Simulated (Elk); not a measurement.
## Compton profiles of YSc (P-6m2)

```xyz
2
Lattice="3.5202 0.0000 0.0000 -1.7601 3.0486 0.0000 0.0000 0.0000 5.4041" Properties=species:S:1:pos:R:3 pbc="T T T"
Y     0.0000    0.0000    0.0000
Sc    0.0000    2.0324    2.7021
```

Conventional cell: a = 3.520 Å, b = 3.520 Å, c = 5.404 Å, α = 90.00°, β = 90.00°, γ = 120.00°. Y (atom 1) is surrounded by 6 Sc at 3.38 Å and 6 Y at 3.52 Å. Around Sc (atom 2) lie 6 Y at 3.38 Å and 6 Sc at 3.52 Å.

Computed, not measured; unless marked otherwise by LDA, all-electron APW+lo in Elk 11.2.3 with local patches, scalar-relativistic. k mesh 10×10×6, Fermi-Dirac smearing of 0.054 eV, RKmax 7.5. Cell and positions are as listed in the database, not relaxed. This phase needn't be the one found at ambient conditions.

The momentum density of the 22 electrons in bands (cores left out) is summed up to 8 bohr⁻¹ and integrated over planes: J(p) = ∬ ρ(p) d²p⊥, in electrons a cell per bohr⁻¹, impulse approximation, no correlation correction.

Q: What are the directional profiles (Cartesian directions)?

A: 

```json
{"p (bohr⁻¹)": "0.00", "J[x]": "9.873", "J[y]": "10.469", "J[z]": "11.216"}
{"p (bohr⁻¹)": "0.25", "J[x]": "9.865", "J[y]": "9.713", "J[z]": "9.275"}
{"p (bohr⁻¹)": "0.50", "J[x]": "8.274", "J[y]": "7.948", "J[z]": "7.959"}
{"p (bohr⁻¹)": "0.75", "J[x]": "5.695", "J[y]": "5.906", "J[z]": "6.086"}
{"p (bohr⁻¹)": "1.00", "J[x]": "4.155", "J[y]": "4.272", "J[z]": "4.184"}
{"p (bohr⁻¹)": "1.25", "J[x]": "2.953", "J[y]": "2.889", "J[z]": "2.964"}
{"p (bohr⁻¹)": "1.50", "J[x]": "2.028", "J[y]": "1.967", "J[z]": "1.914"}
{"p (bohr⁻¹)": "1.75", "J[x]": "1.268", "J[y]": "1.315", "J[z]": "1.332"}
{"p (bohr⁻¹)": "2.00", "J[x]": "0.854", "J[y]": "0.870", "J[z]": "0.887"}
{"p (bohr⁻¹)": "2.25", "J[x]": "0.594", "J[y]": "0.576", "J[z]": "0.568"}
{"p (bohr⁻¹)": "2.50", "J[x]": "0.411", "J[y]": "0.398", "J[z]": "0.414"}
{"p (bohr⁻¹)": "2.75", "J[x]": "0.282", "J[y]": "0.299", "J[z]": "0.284"}
{"p (bohr⁻¹)": "3.00", "J[x]": "0.232", "J[y]": "0.234", "J[z]": "0.239"}
{"p (bohr⁻¹)": "3.25", "J[x]": "0.204", "J[y]": "0.197", "J[z]": "0.196"}
{"p (bohr⁻¹)": "3.50", "J[x]": "0.167", "J[y]": "0.166", "J[z]": "0.166"}
{"p (bohr⁻¹)": "3.75", "J[x]": "0.139", "J[y]": "0.145", "J[z]": "0.147"}
{"p (bohr⁻¹)": "4.00", "J[x]": "0.126", "J[y]": "0.125", "J[z]": "0.121"}
```

Q: How many electrons have |p| along the first direction under 4 bohr⁻¹?

A: Twice the area under J[x] is 21.06 (the cutoff trims the planes, and the coarse grid in p adds an error of a per cent or so) of 22; the rest lies at higher momentum, in the tails that orthogonality to the cores and any tightly bound shells give, or beyond the cutoff.

Known limits: this read-out of Elk was held against a second program or published values on a few crystals only; momentum cutoff trims the tails of tight shells; anisotropy of a metal carries mesh noise.

Cost: the Elk run behind this (2 atoms in its input, one SCF iteration) took 1.8 min on 2 threads of Arm Neoverse V1. Command: `OMP_NUM_THREADS=2 elk`. The host was shared with other jobs.
